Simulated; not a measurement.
Input file for the program:

Input:
```yaml
crystal:
  lattice:
    - [3.5506128793, 0.0, 0.0]
    - [-1.7753064397, 3.0749209525, 0.0]
    - [0.0, 0.0, 5.9097699954]
  atoms:
    - { symbol: Ga, position: [0.0, 0.0, 0.4666645707] }
    - { symbol: Ga, position: [0.6666666667, 0.3333333333, 0.0391327592] }
    - { symbol: P, position: [0.0, 0.0, 0.8707424149] }
    - { symbol: N, position: [0.6666666667, 0.3333333333, 0.3734602551] }
kpoints:
  mp_grid: { grid: [13, 13, 7] }
basis: { xc_grid: 2 }
hamiltonian:
  xc: pbe
  pseudopotentials: { kind: paw }
scf:
  occupations: { method: gaussian, width: 0.05 }
relax:
  f_tol: 0.01
  max_steps: 60
  cell: { stress_tol: 0.015 }
output: { eigenvalues: true }
```

Output (shortened):

```
Pseudopotential: Ga, paw, valence charge 13
Pseudopotential: P, paw, valence charge 5
Pseudopotential: N, paw, valence charge 5
Functional definition: PBE
Crystal: 4 atoms, lattice volume = 64.522 Å³
Basis set: ecut = 420 eV, 1285 PW (Γ), exchange–correlation on 48×48×80 points (8 copies of the dense FFT grid, shifted against one another)
Bands: 22, of which v1, the nominal top of the filled ones, is band 18 counted from 1 (17 counted from 0)
Symmetry: 6 space group operations
Space group: P3m1 (ITA 156), of the structure as read, at distance tolerance 4.0e-5 Å
k-points: 126 of 1183 (time reversal used)
SCF iter   1: F=—  HF=-8706.413881 eV  |F-HF|=—  |Δ(HF+E_count)|=         —  Δρ=2.65e-3  dr2=8.11e-3  ethr=1.77e-3  ⟨swp⟩=6.0  Hψ=13219  notcnv=0
preconditioner: auto → LDOS
SCF iter   2: F=—  HF=-8706.416833 eV  |F-HF|=—  |Δ(HF+E_count)|=   2.95e-3  Δρ=3.98e-3  dr2=1.67e-2  ethr=2.25e-5  ⟨swp⟩=2.5  Hψ=6650  notcnv=0
SCF iter   3: F=—  HF=-8706.413068 eV  |F-HF|=—  |Δ(HF+E_count)|=   3.76e-3  Δρ=7.36e-4  dr2=4.45e-4  ethr=2.25e-5  ⟨swp⟩=2.0  Hψ=5546  notcnv=0
SCF iter   4: F=—  HF=-8706.412945 eV  |F-HF|=—  |Δ(HF+E_count)|=   1.23e-4  Δρ=9.13e-5  dr2=4.60e-6  ethr=1.24e-6  ⟨swp⟩=2.1  Hψ=3728  notcnv=0
SCF iter   5: F=—  HF=-8706.412929 eV  |F-HF|=—  |Δ(HF+E_count)|=   1.60e-5  Δρ=5.32e-5  dr2=1.66e-6  ethr=1.28e-8  ⟨swp⟩=2.8  Hψ=5291  notcnv=0
SCF iter   6: F=—  HF=-8706.412928 eV  |F-HF|=—  |Δ(HF+E_count)|=   9.30e-7  Δρ=1.49e-5  dr2=1.25e-7  ethr=4.61e-9  ⟨swp⟩=2.0  Hψ=5064  notcnv=0
SCF iter   7: F=-8706.412928 eV  HF=-8706.412928 eV  |F-HF|=2.25e-8  |Δ(HF+E_count)|=   5.02e-8  Δρ=5.78e-6  dr2=2.91e-8  ethr=2.78e-10  ⟨swp⟩=6.4  Hψ=13142  notcnv=0
SCF 1 converged in 7 iterations: F = -8706.412928 eV  dr2 = 2.91e-8
relax step   1: F+E_penalty+E_count = -8706.41292831 eV  Δ(F+E_penalty+E_count) = +0.000e0 eV  max|allowed force component| = 5.739e-2 eV/Å  Δτ_max = 0.0000 Å  P = -0.058 GPa  Ω = 64.522 Å³  (7 SCF iters, dr2 threshold 1.00e-7 eV, accepted)
Crystal: 4 atoms, lattice volume = 64.515 Å³
iter 1 solved again at ethr=1.54e-7 eV; its pass at ethr=3.10e-3 eV (dr2=5.56e-5 eV) is discarded
SCF iter   1: F=—  HF=-8706.413218 eV  |F-HF|=—  |Δ(HF+E_count)|=         —  Δρ=3.68e-4  dr2=5.87e-5  ethr=1.54e-7  ⟨swp⟩=2.4  Hψ=15128  notcnv=0
preconditioner: auto → LDOS
SCF iter   2: F=—  HF=-8706.413216 eV  |F-HF|=—  |Δ(HF+E_count)|=   1.86e-6  Δρ=2.26e-4  dr2=1.01e-4  ethr=1.54e-7  ⟨swp⟩=2.0  Hψ=5050  notcnv=0
SCF iter   3: F=—  HF=-8706.413193 eV  |F-HF|=—  |Δ(HF+E_count)|=   2.27e-5  Δρ=6.10e-5  dr2=9.05e-6  ethr=1.54e-7  ⟨swp⟩=2.6  Hψ=5229  notcnv=0
SCF iter   4: F=-8706.413191 eV  HF=-8706.413191 eV  |F-HF|=1.67e-7  |Δ(HF+E_count)|=   2.22e-6  Δρ=1.13e-5  dr2=1.69e-7  ethr=5.72e-10  ⟨swp⟩=5.6  Hψ=14939  notcnv=0
SCF 2 converged in 4 iterations: F = -8706.413191 eV  dr2 = 1.69e-7
relax step   2: F+E_penalty+E_count = -8706.41319091 eV  Δ(F+E_penalty+E_count) = -2.626e-4 eV  max|allowed force component| = 2.052e-2 eV/Å  Δτ_max = 0.0029 Å  P = -0.016 GPa  Ω = 64.515 Å³  energy of the carried Pulay correction = +8.466e-6 eV  (4 SCF …
Crystal: 4 atoms, lattice volume = 64.510 Å³
iter 1 solved again at ethr=6.48e-8 eV; its pass at ethr=3.10e-3 eV (dr2=2.33e-5 eV) is discarded
SCF iter   1: F=—  HF=-8706.413247 eV  |F-HF|=—  |Δ(HF+E_count)|=         —  Δρ=2.12e-4  dr2=2.46e-5  ethr=6.48e-8  ⟨swp⟩=3.0  Hψ=15439  notcnv=0
preconditioner: auto → LDOS
SCF iter   2: F=—  HF=-8706.413240 eV  |F-HF|=—  |Δ(HF+E_count)|=   6.83e-6  Δρ=1.53e-4  dr2=5.11e-5  ethr=6.48e-8  ⟨swp⟩=2.0  Hψ=5048  notcnv=0
SCF iter   3: F=—  HF=-8706.413228 eV  |F-HF|=—  |Δ(HF+E_count)|=   1.22e-5  Δρ=2.95e-5  dr2=2.03e-6  ethr=6.48e-8  ⟨swp⟩=2.5  Hψ=5005  notcnv=0
SCF iter   4: F=-8706.413227 eV  HF=-8706.413227 eV  |F-HF|=3.74e-8  |Δ(HF+E_count)|=   5.08e-7  Δρ=6.01e-6  dr2=2.22e-8  ethr=7.31e-11  ⟨swp⟩=5.0  Hψ=15862  notcnv=0
SCF 3 converged in 4 iterations: F = -8706.413227 eV  dr2 = 2.22e-8
relax step   3: F+E_penalty+E_count = -8706.41322744 eV  Δ(F+E_penalty+E_count) = -3.653e-5 eV  max|allowed force component| = 1.660e-3 eV/Å  Δτ_max = 0.0015 Å  P =  0.000 GPa  Ω = 64.510 Å³  energy of the carried Pulay correction = +1.473e-5 eV  (4 SCF …
Crystal: 4 atoms, lattice volume = 64.510 Å³
iter 1 solved again at ethr=1.09e-7 eV; its pass at ethr=3.10e-3 eV (dr2=3.94e-5 eV) is discarded
SCF iter   1: F=—  HF=-8706.413217 eV  |F-HF|=—  |Δ(HF+E_count)|=         —  Δρ=8.19e-6  dr2=2.79e-8  ethr=1.09e-7  ⟨swp⟩=4.2  Hψ=21651  notcnv=0
preconditioner: auto → LDOS
SCF iter   2: F=—  HF=-8706.413202 eV  |F-HF|=—  |Δ(HF+E_count)|=   1.45e-5  Δρ=8.27e-6  dr2=4.68e-8  ethr=7.75e-11  ⟨swp⟩=2.7  Hψ=5520  notcnv=0
SCF iter   3: F=—  HF=-8706.413202 eV  |F-HF|=—  |Δ(HF+E_count)|=   3.10e-8  Δρ=9.70e-7  dr2=7.01e-10  ethr=7.75e-11  ⟨swp⟩=2.0  Hψ=5055  notcnv=0
SCF iter   4: F=—  HF=-8706.413202 eV  |F-HF|=—  |Δ(HF+E_count)|=  1.60e-10  Δρ=5.89e-7  dr2=2.41e-10  ethr=1.95e-12  ⟨swp⟩=2.2  Hψ=5074  notcnv=0
SCF iter   5: F=-8706.413202 eV  HF=-8706.413202 eV  |F-HF|=1.82e-12  |Δ(HF+E_count)|=  4.91e-11  Δρ=8.65e-8  dr2=2.71e-12  ethr=1.00e-12  ⟨swp⟩=6.0  Hψ=16228  notcnv=0
SCF 4 converged in 5 iterations: F = -8706.413202 eV  dr2 = 2.71e-12
relax step   4: F+E_penalty+E_count = -8706.41320211 eV  Δ(F+E_penalty+E_count) = +2.533e-5 eV  max|allowed force component| = 1.669e-3 eV/Å  Δτ_max = 0.0000 Å  P =  0.000 GPa  Ω = 64.510 Å³  stress off target by 5.72e-3 GPa  SCF on the basis re-selected at …
basis re-selected at this cell: Δ(F+E_penalty+E_count) = +2.533e-5 eV, ΔP =  0.000 GPa vs the last step
the relaxation is at rest under the 6 symmetry operations that the run kept from its start: a minimum is not shown …
SCF converged after 5 iterations
Stability not checked: this state was not tested for a lower state beside it, because too few of the mixer's solves of this state at the end of the SCF gave a …
Free energy (F): -8706.413202 eV
Harris-Foulkes:  -8706.413202 eV  (|F-HF|=1.82e-12)
Internal energy: -8706.412561 eV  (E = F + TS)
E sigma→0 (E₀):  -8706.412882 eV
Entropy (-TS):   -0.000641 eV (-0.160 meV/atom)
Fermi energy:    8.630117 eV
--- Per-component energies (eV) ---
  E_band       = -89.140847
  E_kinetic    = 429.473894
  E_local      = -4347.300841  (includes V_loc(G=0)·N_el)
  E_nonlocal   = 933.069693
  E_hartree    = 2001.468895
  E_xc         = -258.518479
  E_vxc        = -251.669636  (∫ρ·V_xc dr)
  E_paw        = -4678.051249  (= ΣΔE_a)
  E_vpaw       = -855.651556  (= ΣTr[D̂ρ^β])
  E_aug_tail   = -0.000131  (compensation charges beyond the density's cutoff)
  E_ewald      = -2786.554343
  E_smearing   = -0.000641  (= −TS)
  E_closure    = 0.000000  (closes the sum)
  Σ components = -8706.413202   (vs F -8706.413202, Δ=0.00e0)
  [band-id]    e_kinetic+e_local+e_nonlocal+2·e_hartree+e_vxc+e_vpaw+e_augmentation_tail = -89.140787   (vs E_band -89.140847, Δ=5.99e-5)
--- Forces (eV/Å), atoms counted from 1 ---
  atom   1  Ga     0.00000000     0.00000000    -0.00158229
  atom   2  Ga     0.00000000     0.00000000     0.00166890
  atom   3  P      0.00000000     0.00000000     0.00094286
  atom   4  N      0.00000000     0.00000000    -0.00102893
  max |Σ_I F_I| component: 5.41e-7 eV/Å
--- Stress (GPa, compression-positive) ---
        0.002347       0.000000       0.000000
        0.000000       0.002347       0.000000
        0.000000       0.000000      -0.005718
  P = ⅓ Tr σ = -0.0003 GPa (-0.003 kbar)
--- Band table (eV; the first three rows and the last of 126) ---
  k-point 0: bands = ["-7.4474", "-6.6688", "-6.6688", "-6.5946", "-6.5896", "-6.5896", "-6.1570", "-6.1570", "-6.0109", "-6.0109", "-5.9128", "-3.3531", "1.0512", "6.0477", "6.0477", "7.2176", "7.5062", "8.7834", "8.7834", "12.2953", "13.5621", "13.5621"]
  k-point 1: bands = ["-7.4433", "-6.6688", "-6.6688", "-6.5897", "-6.5897", "-6.5848", "-6.1568", "-6.1568", "-6.0110", "-6.0110", "-5.8904", "-3.4886", "1.3285", "6.0606", "6.0606", "6.3879", "8.1981", "8.7576", "8.7576", "12.3908", "13.5971", "13.5971"]
  k-point 2: bands = ["-7.4342", "-6.6687", "-6.6687", "-6.5899", "-6.5899", "-6.5633", "-6.1565", "-6.1565", "-6.0112", "-6.0112", "-5.8303", "-3.7758", "2.0456", "5.3318", "6.0904", "6.0904", "8.6992", "8.6992", "8.8546", "12.4693", "13.0552", "13.6980"]
  k-point 125: bands = ["-7.3765", "-6.6989", "-6.6467", "-6.6083", "-6.5636", "-6.2783", "-6.2078", "-6.1083", "-6.0431", "-6.0302", "-4.7428", "-1.2928", "1.3757", "1.7082", "3.5533", "4.4631", "5.6140", "6.5091", "11.0659", "11.6970", "12.2629", "13.4097"]
--- Relaxed structure (3 steps of the walk, 3 accepted, 1 SCFs on fresh bases) ---
  F+E_penalty+E_count = -8706.41320211 eV   max|allowed force component| = 1.669e-3 eV/Å   (the final SCF, on the basis selected at the relaxed cell)
  cell:  # Å, volume = 64.5099 Å³
    - [3.55265390223802, 2.888414577793863e-11, 0.0]
    - [-1.7763269511440245, 3.0766885301776004, 0.0]
    - [0.0, 0.0, 5.901876830838512]
  atoms:
    - { symbol: Ga, position: [-3.700743415524894e-17, 0.0, 0.46727210671962605] }
    - { symbol: Ga, position: [0.6666666666666666, 0.33333333333333337, 0.03842956241809999] }
    - { symbol: P, position: [-3.7007434155248937e-17, 0.0, 0.8708961852751347] }
    - { symbol: N, position: [0.6666666666666666, 0.33333333333333337, 0.3734021454871394] }
```

Cost: around 60 core-seconds (rough) on shared cores.

The start of the workflow was typed in or built on a structure type; neither database checked (COD, Materials Project) lists it. Its standing as an ambient phase is unchecked. The cell was relaxed with PBE under the symmetry of its start; whether a distortion lowers the energy is not shown. Spin–orbit coupling is left out wherever it is not named.

Potentials: the later of the program's two PAW sets.

The program is a plane-wave DFT code.
